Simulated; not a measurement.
Be₅Au (F-43m), relaxed and computed with several functionals (plane waves, PAW).

| functional | a (Å) | ΔH_f (eV/atom) |
|---|---|---|
| LDA | 6.010 | -0.13 |
| r²SCAN | 6.097 | -0.09 |
| PBEsol | 6.072 | -0.12 |

Standing as an ambient phase not checked: Be5Au, F-43m (Be on 16e, Be on 4c, Au on 4a). All cells were relaxed under the symmetry of their starts (and spin orders); stability against distortions was not tested throughout. Spin–orbit coupling is left out wherever it is not named.

Potentials: the later of the program's two PAW sets.

The program is a plane-wave DFT code.

Formation energies count from the lowest solids of the elements computed at the same level, not from gases.
